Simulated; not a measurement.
The relaxed structure here is a generated cell of MoSe2: the first start was made by placing the elements on the sites of a structure type, and the end was not matched to a known phase here, so it may be hypothetical. Known forms of MoSe2 include space group No. 194.

A relaxed structure of MoSe$_{2}$. These are PBEsol (plane waves to 420 eV, PAW, scalar-relativistic) values and carry that method's errors.

```
CELL_PARAMETERS angstrom
      4.96281     0.00000     0.00000
      0.00000     5.02850     0.00000
      0.00000     0.00000     9.37891
ATOMIC_POSITIONS crystal
  Se 0.00000 0.29425 0.62797
  Se 0.50000 0.70575 0.12797
  Se 0.50000 0.29425 0.87203
  Se 0.00000 0.70575 0.37203
  Se 0.00000 0.23486 0.09546
  Se 0.50000 0.76514 0.59546
  Se 0.50000 0.23486 0.40454
  Se 0.00000 0.76514 0.90454
  Mo 0.00000 0.81535 0.63784
  Mo 0.50000 0.18465 0.13784
  Mo 0.00000 0.18465 0.36216
  Mo 0.50000 0.81535 0.86216
```

Question: Determine the symmetry and give the standard cell with its independent sites.

Answer: Space group Pmna (No. 53); a = 4.963 Å, b = 5.028 Å, c = 9.379 Å, α = β = γ = 90.00°

```csv
atom,site,symmetry,x,y,z
Se,4h,m..,0.0000,0.2942,0.6280
Se,4h,m..,0.0000,0.2349,0.0955
Mo,4h,m..,0.0000,0.1847,0.3622
```

Question: Give the shortest distances between elements (the closest pairs, up to four, under 3.6 Å).

Answer: Mo–Se 2.41 Å; Se–Se 2.96 Å; Mo–Mo 3.18 Å.

```yaml
volume_per_atom: 19.50 Å³
band_gap: zero (metallic)
Density of states at the Fermi level: about 0.59 states/eV/atom (0.05 eV Fermi–Dirac broadening, 10×9×5 k-mesh)
```

No spin polarisation in the result.

The run could not lose the symmetry of its start, so the end can be a saddle point.

It was reached from a disturbed copy of a I4₁/amd (No. 141) cell (anatase type), against which it lies -0.02 eV/atom.
